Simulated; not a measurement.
## Te8MoW3 (P-6m2) at 2 levels of theory

One geometry, relaxed with PBE; plane waves with PAW potentials, scalar-relativistic. No spin polarisation. Gaps are the least over mesh and band path; pressure is positive in compression.

```cif
data_structure
_symmetry_space_group_name_H-M 'P 1'
_symmetry_Int_Tables_number 1
_cell_length_a 3.5587
_cell_length_b 3.5587
_cell_length_c 30.8223
_cell_angle_alpha 90.000
_cell_angle_beta 90.000
_cell_angle_gamma 120.000
_cell_volume 338.05
loop_
_atom_site_label
_atom_site_type_symbol
_atom_site_fract_x
_atom_site_fract_y
_atom_site_fract_z
_atom_site_occupancy
Te1 Te 0.33333 0.66667 0.94114 1
Te2 Te 0.33333 0.66667 0.44136 1
Te3 Te 0.66667 0.33333 0.69076 1
Te4 Te 0.66667 0.33333 0.19151 1
Te5 Te 0.33333 0.66667 0.05886 1
Te6 Te 0.33333 0.66667 0.55864 1
Te7 Te 0.66667 0.33333 0.80849 1
Te8 Te 0.66667 0.33333 0.30924 1
Mo1 Mo 0.66667 0.33333 0.50000 1
W1 W 0.33333 0.66667 0.74963 1
W2 W 0.33333 0.66667 0.25037 1
W3 W 0.66667 0.33333 0.00000 1
```

```
level  cutoff (eV)   k mesh  gap (eV)  pressure (GPa)
  PBE          420  12×12×1      0.86             0.0
```

What comes out on the same cell with r2SCAN?

```json
{"level": "r2SCAN", "cutoff (eV)": "500", "k mesh": "12×12×1", "gap (eV)": "0.93", "pressure (GPa)": "-1.2"}
```

Spin-orbit coupling matters for the bands of heavy elements and is left out. The cell holds layers, chains or molecules and no dispersion correction was added, so their binding is poorly described.

It was reached by relaxing an invented guess, and it needn't be the stable form of this composition.

Wall-clock times with 12 atoms in the input, where recorded: PBE cell relaxation, 1.9 min; PBE single point, 3.1 min. They ran on 4 threads of Arm Neoverse V2. Launch command: `dft run input.yaml --threads 4 --pin off --max-ram 8192MiB --backend cpu --events-out ev --progress --plain --runs-dir out`. This isn't a like-for-like benchmark. The hosts were shared, and the program was a development build.
